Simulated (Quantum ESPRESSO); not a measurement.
**K$_{2}$TiF$_{6}$ (P-3m1) under strain**

```
CELL_PARAMETERS angstrom
      5.68506     0.00000     0.00000
     -2.84253     4.92341     0.00000
      0.00000     0.00000     4.59016
ATOMIC_POSITIONS crystal
  K  0.33333 0.66667 0.69779
  K  0.66667 0.33333 0.30221
  Ti 0.00000 0.00000 0.00000
  F  0.31684 0.15842 0.77230
  F  0.68316 0.84158 0.22770
  F  0.84158 0.15842 0.77230
  F  0.15842 0.84158 0.22770
  F  0.84158 0.68316 0.77230
  F  0.15842 0.31684 0.22770
```
The geometry is a computed Materials Project entry, not a measured one. It is K2TiF6 in P-3m1; whether this form has been observed was not checked. Stability against distortions was not tested. Forces on the atoms reach 0.12 eV/Å at this level. The run has no spin polarisation.

Isotropic strain: all lattice vectors are scaled together, so the volume changes by about three times as much; fractional positions kept.

Method: field gradients by a PBE PAW density (pw.x of a modified build of Quantum ESPRESSO, JTH datasets) with the all-electron reconstruction of Petrilli and co-workers, 22.5 Ha, k-mesh 5×5×5 through Γ. Values are those of the named site's first atom. Cores are frozen. Against all-electron runs on small test molecules, this scheme's |Vzz| missed by +10 % on K, −6 to +4 % (−29 % in KF) on F. Ti had no test against all-electron runs. Static lattice: thermal averaging is not included.

Unchanged cell: Vzz K (a.u.) = -0.022, Vzz Ti (a.u.) = 0.145, Vzz F (a.u.) = 0.440.

**Question.** How do these values move along the path (lattice scale factor: 0.98, 1.02)?

**Answer.** 
```json
[
 {"lattice scale factor": "0.98", "Vzz K (a.u.)": "-0.025", "Vzz Ti (a.u.)": "0.159", "Vzz F (a.u.)": "0.369"},
 {"lattice scale factor": "1", "Vzz K (a.u.)": "-0.022", "Vzz Ti (a.u.)": "0.145", "Vzz F (a.u.)": "0.440"},
 {"lattice scale factor": "1.02", "Vzz K (a.u.)": "-0.018", "Vzz Ti (a.u.)": "0.132", "Vzz F (a.u.)": "0.507"}
]
```

As single numbers, gradients under 0.02 a.u. lie near what cutoff and mesh leave (some 0.003 a.u. in our sweeps); these rows share cutoff and mesh counts, so their differences are steadier.
